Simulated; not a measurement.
SrTiO3 (cubic perovskite)

```
CELL_PARAMETERS angstrom
      7.87298     0.00000     0.00000
      3.93649     3.93649     0.00000
      3.93649     0.00000     3.93649
ATOMIC_POSITIONS crystal
  Sr 0.00000 0.00000 0.00000
  Sr 0.50000 0.00000 0.00000
  Ti 0.75000 0.50000 0.50000
  Ti 0.25000 0.50000 0.50000
  O  0.50000 0.50000 0.50000
  O  0.00000 0.50000 0.50000
  O  0.00000 0.50000 0.00000
  O  0.50000 0.50000 0.00000
  O  0.00000 0.00000 0.50000
  O  0.50000 0.00000 0.50000
```

A phonon eigenvector at R = (0.5, 0.5, 0.5) is frozen into this cell: atom i moves by Q times the vector below, so Q is the largest atomic displacement, in Å. The cell is held. It is one choice among 3 degenerate patterns. (q is in reciprocal vectors of the primitive cell; the cell shown is doubled to hold the pattern.)

```
atom      x       y       z
----  -----  ------  ------
O7    0.000  -1.000   0.000
O8    0.000   1.000   0.000
O9    0.000   0.000   1.000
O10   0.000   0.000  -1.000
```

Atoms not listed stay in place.

Calculation: PBE (plane waves to 420 eV, PAW, scalar-relativistic). k mesh 8×8×8 (Γ-centred), Fermi-Dirac smearing 0.05 eV. The energy includes the smearing's −TS. SrTiO3 is run without spin polarisation. SrTiO3 was relaxed with its symmetry unable to fall. The PAW data are the program's earlier set. ΔE is measured from the undisplaced structure.

| Q (Å) | ΔE (meV/cell) |
|---|---|
| -0.2750 | 20.6 |
| -0.2292 | 0.6 |
| -0.1833 | withheld |
| -0.1375 | -7.2 |
| -0.0917 | -4.3 |
| -0.0458 | -1.2 |
| 0.0000 | 0.0 |
| 0.0458 | -1.2 |
| 0.0917 | -4.3 |
| 0.1375 | -7.2 |
| 0.1833 | withheld |
| 0.2292 | 0.6 |
| 0.2750 | 20.6 |

Q: Fit an even polynomial form (powers 2, 4) to the given rows and predict ΔE at Q = 0.1833.

A: Least squares on the 11 given rows: ΔE = (-592.6)·Q² + (11450)·Q⁴, in meV/cell with Q in Å; root-mean-square residual 0.09 meV/cell. At 0.1833 the fit gives -7.0 meV/cell; the calculation gives -7.0 meV/cell, the same to the digits shown. The quadratic term alone would give -19.9 meV/cell: it is negative, as the undisplaced cell is unstable along this move.

(For displaced atoms, the force is minus the slope of the energy, and its curvature is a force constant, which sets phonon frequencies.)
